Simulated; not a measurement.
According to PBE+D3(BJ) (plane waves, PAW), Ga in the orthorhombic phase (Cmcm; Ga on 8g) relaxes to a = 7.702 Å, b = 4.589 Å, c = 4.569 Å.

Electronic character: metallic (no gap).

The first step of the workflow began from a Materials Project structure, measured or hypothetical; the Crystallography Open Database files this formula in space group No. 63, but the cells were not matched. It is not the phase usual at ambient conditions (space group No. 64). The cell was relaxed with PBE+D3(BJ) under the symmetry of its start; its stability against distortions is not shown here. The pairwise dispersion correction was not fitted to metals. Axis ratios of metals converge slowly with the k-mesh, so a and c are less sure than the volume. Spin–orbit coupling is left out wherever it is not named.

Potentials: the later of the program's two PAW sets.
